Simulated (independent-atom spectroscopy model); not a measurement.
Calculated thin-foil intensities (RBEB ionisation, xraylib yields and rates) for an ideal detector. Only a fixed set of main lines is modelled (Kα, Kβ; from Sc Lℓ, Lη, Lα, Lβ1-4,6,15, Lγ1-3; from Gd Mα and Mβ, which are rough), and Siegbahn partners within 80 eV are merged at their weighted mean. Lines under 0.5 % are left out. Conditions: 120 keV beam, spectrum up to 20 keV.

Q: Every element of the compound shows at least one peak. Which elements are present, and in what ratio?

```csv
energy (keV),relative intensity
0.743,5.8
0.760,1.5
0.851,78.1
0.868,21.5
0.940,4.1
1.405,100.0
1.449,34.2
1.487,69.1
1.554,0.91
6.151,3.3
6.944,75.2
7.058,0.88
7.472,76.2
7.745,6.2
7.811,32.7
7.909,0.76
7.939,8.4
8.189,12.8
8.265,10.3
9.088,5.8
9.412,3.6
```

In this model the signal per atom, relative to the largest, is 0.781 for the peak at 0.851, 1.00 for the peak at 1.405, 0.691 for the peak at 1.487.

A: ErAlNi. Assignments: 0.743 Ni Lℓ, 0.760 Ni Lη, 0.851 Ni Lα1,2, 0.868 Ni Lβ1, 0.940 Ni Lβ3,4, 1.405 Er Mα1,2, 1.449 Er Mβ, 1.487 Al Kα1,2, 1.554 Al Kβ1,3, 6.151 Er Lℓ, 6.944 Er Lα1,2, 7.058 Er Lη, 7.472 Ni Kα1,2, 7.745 Er Lβ4, 7.811 Er Lβ1, 7.909 Er Lβ6, 7.939 Er Lβ3, 8.189 Er Lβ2,15, 8.265 Ni Kβ1,3, 9.088 Er Lγ1, 9.412 Er Lγ2,3. Intensity over signal per atom gives Ni 78.1/0.781 ≈ 100, Er 100.0/1.00 ≈ 100, Al 69.1/0.691 ≈ 100, in the ratio 1 : 1 : 1.
